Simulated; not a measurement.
Input file for the program:

Input:
```yaml
crystal:
  lattice:
    - [5.0175351033, 1.8032155522, 0.0]
    - [-5.0175351033, 1.8032155522, 0.0]
    - [-4.0875828795, 0.0, 7.1344446984]
  atoms:
    - { symbol: W, position: [0.1483838108, 0.8516161892, 0.1961613453] }
    - { symbol: W, position: [0.8516161892, 0.1483838108, 0.8038386547] }
    - { symbol: Sb, position: [0.8484704291, 0.1515295709, 0.4600058365] }
    - { symbol: Sb, position: [0.1515295709, 0.8484704291, 0.5399941635] }
    - { symbol: Sb, position: [0.5964496941, 0.4035503059, 0.8912359044] }
    - { symbol: Sb, position: [0.4035503059, 0.5964496941, 0.1087640956] }
kpoints:
  mp_grid: { grid: [12, 12, 6] }
hamiltonian:
  xc: r2scan
  pseudopotentials: { paw: { folder: ./paw }, kind: paw }
scf:
  occupations: { method: gaussian, width: 0.05 }
relax:
  f_tol: 0.002
  max_steps: 60
  cell: { stress_tol: 0.008 }
output: { eigenvalues: true }
```

Output (shortened):

```
Pseudopotential: W, paw, valence charge 14
Pseudopotential: Sb, paw, valence charge 15
Functional definition: r2SCAN
Crystal: 6 atoms, lattice volume = 129.101 Å³
Basis set: ecut = 500 eV, 3297 PW (Γ), exchange–correlation on 160×160×240 points (64 copies of the dense FFT grid, shifted against one another)
Bands: 53, of which v1, the nominal top of the filled ones, is band 44 counted from 1 (43 counted from 0)
Symmetry: 4 space group operations
Space group: C2/m (ITA 12), of the structure as read, at distance tolerance 5.1e-5 Å
k-points: 242 of 864
SCF 1 converged in 10 iterations: F = -46791.628092 eV  dr2 = 1.11e-8
relax step   1: F+E_penalty+E_count = -46791.62809158 eV  Δ(F+E_penalty+E_count) = +0.000e0 eV  max|allowed force component| = 2.684e-2 eV/Å  Δτ_max = 0.0000 Å  P = +0.004 GPa  Ω = 129.101 Å³  (10 SCF iters, dr2 threshold 1.00e-7 eV, accepted)
Crystal: 6 atoms, lattice volume = 129.264 Å³
Basis set: ecut = 500 eV, 3287 PW (Γ), exchange–correlation on 160×160×240 points (64 copies of the dense FFT grid, shifted against one another)
SCF 2 converged in 7 iterations: F = -46791.626852 eV  dr2 = 3.51e-8
relax step   2: F+E_penalty+E_count = -46791.62685240 eV  Δ(F+E_penalty+E_count) = +1.239e-3 eV  max|allowed force component| = 6.725e-2 eV/Å  Δτ_max = 0.0090 Å  P = +0.004 GPa  Ω = 129.264 Å³  energy of the carried Pulay correction = -2.810e-5 eV  (7 SCF …
Crystal: 6 atoms, lattice volume = 129.142 Å³
Basis set: ecut = 500 eV, 3291 PW (Γ), exchange–correlation on 160×160×240 points (64 copies of the dense FFT grid, shifted against one another)
SCF 3 converged in 11 iterations: F = -46791.628421 eV  dr2 = 1.04e-12
relax step   3: F+E_penalty+E_count = -46791.62842075 eV  Δ(F+E_penalty+E_count) = -3.292e-4 eV  max|allowed force component| = 3.497e-3 eV/Å  Δτ_max = 0.0033 Å  P = -0.001 GPa  Ω = 129.142 Å³  energy of the carried Pulay correction = -7.141e-6 eV  (11 SCF iters, accepted)
Crystal: 6 atoms, lattice volume = 129.138 Å³
SCF 4 converged in 6 iterations: F = -46791.628425 eV  dr2 = 5.48e-10
relax step   4: F+E_penalty+E_count = -46791.62842476 eV  Δ(F+E_penalty+E_count) = -4.016e-6 eV  max|allowed force component| = 5.732e-4 eV/Å  Δτ_max = 0.0003 Å  P = -0.002 GPa  Ω = 129.138 Å³  energy of the carried Pulay correction = -6.457e-6 eV  (6 SCF …
Crystal: 6 atoms, lattice volume = 129.138 Å³
SCF 5 converged in 6 iterations: F = -46791.628431 eV  dr2 = 1.92e-13
relax step   5: F+E_penalty+E_count = -46791.62843055 eV  Δ(F+E_penalty+E_count) = -5.787e-6 eV  max|allowed force component| = 5.660e-4 eV/Å  Δτ_max = 0.0000 Å  P = -0.002 GPa  Ω = 129.138 Å³  stress off target by 6.87e-3 GPa  SCF on the basis re-selected at …
SCF converged after 6 iterations
Stability not checked: this state was not tested for a lower state beside it, because too few of the mixer's solves of this state at the end of the SCF gave a …
Free energy (F): -46791.628431 eV
Harris-Foulkes:  -46791.628431 eV  (|F-HF|=2.18e-11)
Internal energy: -46791.625833 eV  (E = F + TS)
E sigma→0 (E₀):  -46791.627132 eV
Entropy (-TS):   -0.002598 eV (-0.433 meV/atom)
Fermi energy:    15.909955 eV
--- Per-component energies (eV) ---
  E_band       = -764.402937
  E_kinetic    = 1502.154595
  E_local      = -6889.300671  (includes V_loc(G=0)·N_el)
  E_nonlocal   = 1517.526034
  E_hartree    = 2886.520915
  E_xc         = -863.629734
  E_vxc        = -887.333351  (∫ρ·V_xc dr)
  E_paw        = -35490.756046  (= ΣΔE_a)
  E_vpaw       = -1829.341664  (= ΣTr[D̂ρ^β])
  E_aug_tail   = 0.000308  (compensation charges beyond the density's cutoff)
  E_vtau       = 48.849980  (kinetic-family band-sum trace: ∫τ·v_τ [+ j·A + Jᵃ·Aᵃ] dr)
  E_ewald      = -9454.989153
  E_core_change = 0.847920  (= ΣΔE_core)
  E_smearing   = -0.002598  (= −TS)
  E_closure    = 0.000000  (closes the sum)
  Σ components = -46791.628431   (vs F -46791.628431, Δ=0.00e0)
--- Forces (eV/Å), atoms counted from 1 ---
  atom   1  W      0.00056595     0.00000000     0.00031755
  atom   2  W     -0.00056595     0.00000000    -0.00031755
  atom   3  Sb    -0.00027327     0.00000000    -0.00005063
  atom   4  Sb     0.00027327     0.00000000     0.00005063
  atom   5  Sb     0.00035502     0.00000000     0.00033772
  atom   6  Sb    -0.00035502     0.00000000    -0.00033772
  max |Σ_I F_I| component: 0.0 eV/Å
--- Stress (GPa, compression-positive) ---
        0.000580       0.000000       0.003671
        0.000000      -0.000816       0.000000
        0.003671       0.000000      -0.005057
  P = ⅓ Tr σ = -0.0018 GPa (-0.018 kbar)
--- Band table (eV; the first three rows and the last of 242) ---
  k-point 0: bands = ["-60.2869", "-60.2806", "-23.9801", "-23.9510", "-23.9356", "-23.8629", "-23.8349", "-23.8235", "-14.6531", "-14.5884", "-14.5572", "-14.5140", "-14.4741", "-14.4538", "-14.4387", "-14.4317", "-14.4225", "-14.3850", "-14.3539", …
  k-point 1: bands = ["-60.2869", "-60.2806", "-23.9799", "-23.9509", "-23.9357", "-23.8627", "-23.8350", "-23.8238", "-14.6531", "-14.5884", "-14.5571", "-14.5139", "-14.4741", "-14.4538", "-14.4388", "-14.4314", "-14.4225", "-14.3848", "-14.3543", …
  k-point 2: bands = ["-60.2869", "-60.2806", "-23.9795", "-23.9507", "-23.9358", "-23.8623", "-23.8351", "-23.8246", "-14.6530", "-14.5885", "-14.5570", "-14.5137", "-14.4739", "-14.4538", "-14.4388", "-14.4307", "-14.4226", "-14.3843", "-14.3552", …
  k-point 241: bands = ["-60.2869", "-60.2806", "-23.9808", "-23.9506", "-23.9353", "-23.8647", "-23.8350", "-23.8235", "-14.7007", "-14.6619", "-14.5433", "-14.4973", "-14.4599", "-14.4439", "-14.4299", "-14.4027", "-14.3884", "-14.3829", "-14.3606", …
--- Relaxed structure (4 steps of the walk, 3 accepted, 1 SCFs on fresh bases) ---
  F+E_penalty+E_count = -46791.62843055 eV   max|allowed force component| = 5.660e-4 eV/Å   (the final SCF, on the basis selected at the relaxed cell)
  cell:  # Å, volume = 129.1381 Å³
    - [5.01524620478581, 1.8060729023719595, -0.004546687908275683]
    - [-5.01524620478581, 1.8060729023719595, 0.004546687908275683]
    - [-4.0921831524602785, -5.012773974095338e-19, 7.132187145699818]
  atoms:
    - { symbol: W, position: [0.1487184441806846, 0.8512815558193154, 0.19610076248652908] }
    - { symbol: W, position: [0.8512815558193154, 0.14871844418068458, 0.8038992375134709] }
    - { symbol: Sb, position: [0.8483952554714094, 0.15160474452859074, 0.4600836681211856] }
    - { symbol: Sb, position: [0.15160474452859066, 0.8483952554714095, 0.5399163318788143] }
    - { symbol: Sb, position: [0.5964428325108022, 0.40355716748919784, 0.8913032996122032] }
    - { symbol: Sb, position: [0.4035571674891979, 0.5964428325108021, 0.10869670038779672] }
```

Cost: about 9 core-minutes (a rough figure) on shared cores.

The start of the workflow was typed in or built on a structure type; neither database checked (COD, Materials Project) lists it. Its standing as an ambient phase is unchecked. The r²SCAN relaxation kept the symmetry of its start; its stability against distortions is not shown here. No spin polarisation was allowed. Its formation energy is positive at this level, so the cell may be metastable or incomplete. Spin–orbit coupling is left out wherever it is not named.

Potentials: the earlier of the program's two PAW sets. The files were generated under PBE; for other functionals the program regenerates the frozen cores, and for LDA and PBEsol the local potential too.

The program is a plane-wave DFT code.
